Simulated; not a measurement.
Phonons of a relaxed structure of W by density-functional perturbation theory (low response-accuracy setting, no LO–TO term) at Γ and zone-boundary points with q components 0 or ½ of the primitive reciprocal vectors. The numbers are results of r2SCAN (plane waves to 500 eV, PAW, scalar-relativistic), not measurements. Γ-centred k-mesh 22×22×22, Fermi–Dirac smearing 0.05 eV. The values are rounded to 5 cm⁻¹; in metals and narrow-gap cells they move by 10 % and more with mesh and smearing.

```yaml
crystal:
  lattice:
    - [-1.58492, 1.58492, 1.58492]
    - [1.58492, -1.58492, 1.58492]
    - [1.58492, 1.58492, -1.58492]
  atoms:
    - { symbol: W, position: [0.00000, 0.00000, 0.00000] }
```

Space group Im-3m (No. 229), bcc (W type).

| q | wavenumbers (cm⁻¹; i marks imaginary) |
|---|---|
| Γ | 0 (×3) |
| N (½, 0, 0) | 120, 155, 225 |
| H (½, ½, ½) | 175 (×3) |

No instability shows at these points (nothing beyond 15i cm⁻¹, the threshold used here). Other wavevectors were not sampled, so this does not prove stability.

No spin polarisation in the result.
